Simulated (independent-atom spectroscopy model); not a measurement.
## X-ray reflectivity of La₂O₃ / Al₂O₃

Calculated: specular X-ray reflectivity by Parratt recursion with Névot-Croce roughness and Henke factors; no beam divergence or background; θ is the grazing angle of incidence, not 2θ. Photon energy 17479.3 eV; layers from the top.

```tsv
layer	density (g/cm³)	thickness (nm)	roughness of its top (nm)
La₂O₃	6.16	25.2	0.86
Al₂O₃	3.95	substrate	0.53
```

```tsv
θ (°)	log₁₀ R
0.07	-0.02
0.09	-0.03
0.11	-0.04
0.13	-0.06
0.15	-0.17
0.17	-1.08
0.19	-1.08
0.21	-1.56
0.23	-1.98
0.25	-1.82
0.27	-2.18
0.29	-2.69
0.31	-2.43
0.33	-2.54
0.35	-3.11
0.37	-3.16
0.39	-2.95
0.41	-3.21
0.43	-3.86
0.45	-3.59
0.47	-3.46
0.49	-3.84
0.51	-4.50
0.53	-4.02
0.55	-3.96
0.57	-4.44
0.59	-5.11
0.61	-4.46
0.63	-4.44
0.65	-5.02
0.67	-5.68
0.69	-4.90
0.71	-4.92
0.73	-5.60
0.75	-6.19
0.77	-5.34
0.79	-5.38
0.81	-6.13
0.83	-6.56
0.85	-5.77
```

The reflectivity stays below one half from 0.17° on. Away from its ends the grid shows 9 minima deeper than 0.02 in log₁₀ R, and log₁₀ R is -5.8 at 0.85°.
